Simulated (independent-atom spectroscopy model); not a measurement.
**Angle-resolved photoemission from 0.82 nm WO₃ on Si**

Model calculation of the angle-resolved photoelectron peak ratio of a uniform film on a substrate, with effective attenuation lengths from TPP-2M inelastic mean free paths (nominal band gaps) corrected for elastic scattering by the single-scattering albedo, Dirac-Hartree-Slater cross sections, magic-angle geometry in the dipole approximation. Angles are from the surface normal. Film WO₃ (6.9 g/cm³) on Si (2.33 g/cm³), photon energy 1486.7 eV, peaks W 4d5/2 (film) and Si 2s (substrate).

Attenuation lengths: 1.79 nm for the film peak in the film, 1.90 nm for the substrate peak in the film and 2.75 nm in the substrate.

The ratio is R = R∞·[1 − exp(−d/(L_f cos θ))]/exp(−d/(L_s cos θ)), with L_f and L_s the first two lengths and R∞ = 2.360 the ratio of the bulk signals, which holds the third.

```
emission angle (°)  film/substrate ratio
                 0                  1.33
                10                  1.36
                20                  1.44
                30                  1.59
                40                  1.86
                45                  2.07
                50                  2.35
                55                  2.75
```
